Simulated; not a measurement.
The relaxed structure here is a generated cell of WC: the first start was made by placing the elements on the sites of a structure type, and the end was not matched to a known phase here, so it may be hypothetical. Known forms of WC include space group No. 187.

One stationary structure of WC. Space group P2₁/m (No. 11). Method: PBEsol (plane waves to 420 eV, PAW, scalar-relativistic).

```xyz
4
Lattice="3.0075 0.0000 0.0000 0.0000 2.7016 0.0000 -0.6057 0.0000 5.3131" Properties=species:S:1:pos:R:3 pbc="T T T"
W      0.4932     2.0262     1.6824
W      1.9086     0.6754     3.6307
C      0.4887     0.6754     5.2142
C      1.9131     2.0262     0.0989
```

```json
{
  "volume_per_atom": "10.79 Å³",
  "density": "15.07 g/cm³",
  "band_gap": "zero (metallic)",
  "Density of states at the Fermi level": "about 0.46 states/eV/atom (0.05 eV Fermi–Dirac broadening, 16×17×9 k-mesh)",
  "shortest_distances": "C–C 1.59 Å; C–W 2.13 Å; W–W 2.70 Å",
  "k-mesh": "16×17×9"
}
```

Band energies at high-symmetry points (eV from the Fermi level; labels of this space group; no spin-orbit coupling), from −5 eV up to 2.5 eV:

```json
[
 {"point": "Γ", "energies": "-4.42 -4.36 -3.45 -1.54 0.57 1.58 1.73"},
 {"point": "Z", "energies": "-3.88 -3.88 -1.90 -1.90 -0.87 -0.87 -0.03 -0.03"},
 {"point": "D", "energies": "-4.49 -4.49 -2.10 -2.10 -1.65 -1.65 -0.25 -0.25"},
 {"point": "B", "energies": "-3.94 -3.63 -1.31 -0.10 0.64 2.17"},
 {"point": "A", "energies": "-4.99 -4.25 -2.45 -1.75 -1.61 -0.02 1.53"},
 {"point": "E", "energies": "-4.26 -4.26 -0.17 -0.17"},
 {"point": "C2", "energies": "-4.96 -4.96 -2.69 -2.69 -2.01 -2.01"},
 {"point": "Y2", "energies": "-3.65 -2.37 -2.35 -0.16 0.31 0.55 2.27"}
]
```

The calculation was run without spin polarisation.

It was reached from a disturbed copy of a P4/nmm (No. 129) cell, against which it lies -0.13 eV/atom.
